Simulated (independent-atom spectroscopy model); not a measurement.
## Nb₅B₆: electron backscattering and penetration

Material: Nb₅B₆, density 7.313 g/cm³ (from a DFT-relaxed cell). Monte Carlo simulation with 6000 electron tracks, free-atom Dirac elastic cross sections and the Joy-Luo stopping power; no straggling, secondaries or channelling.

Beam tilt 30° from the normal.

```tsv
beam (keV)	backscatter coefficient	mean exit energy / beam energy	depth holding 99 % of tracks (nm)	median deposition depth (nm)	radius holding 90 % of exits (nm)
5	0.36	0.72	130	40	74
25	0.37	0.71	1800	520	1100
50	0.40	0.73	5600	1600	3400
```

Run: 2.3 s of CPU time on 1 thread of Intel(R) Xeon(R) Processor @ 2.60GHz (shared host), peak memory 0.87 GiB.
